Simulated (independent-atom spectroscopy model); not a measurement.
Model calculation of the specular X-ray reflectivity by Parratt recursion with Névot-Croce roughness and Henke factors; no beam divergence or background; θ is the grazing angle of incidence, not 2θ. Photon energy 17479.3 eV (λ = 0.7093 Å).

Task: A film of ZnO lies on SiO₂ (density 2.2 g/cm³, roughness 0.4 nm). What thickness, density and surface roughness give this curve?

```tsv
θ (°)	log₁₀ R
0.07	-0.02
0.09	-0.02
0.11	-0.04
0.13	-0.06
0.15	-0.17
0.17	-1.27
0.19	-0.92
0.21	-2.06
0.23	-1.46
0.25	-1.70
0.27	-2.64
0.29	-1.95
0.31	-2.10
0.33	-3.03
0.35	-2.45
0.37	-2.37
0.39	-3.01
0.41	-3.05
0.43	-2.65
0.45	-2.94
0.47	-3.68
0.49	-3.04
0.51	-3.00
0.53	-3.60
0.55	-3.60
0.57	-3.20
0.59	-3.43
0.61	-4.11
0.63	-3.57
0.65	-3.46
0.67	-3.91
0.69	-4.13
0.71	-3.67
0.73	-3.77
0.75	-4.36
0.77	-4.07
0.79	-3.84
0.81	-4.13
0.83	-4.54
0.85	-4.10
```

Result: The curve was made with thickness 27.5 nm, density 5.42 g/cm³ and roughness 0.13 nm. In a fit the fringe spacing fixes the thickness, the fringe contrast, and the critical angle where the film's is the higher one, the density, and the decay at high angle the roughness. Three successive clear minima on this grid, from 0.69° to 0.83°, give λ/(2Δsin θ) ≈ 29 nm without a refraction correction.
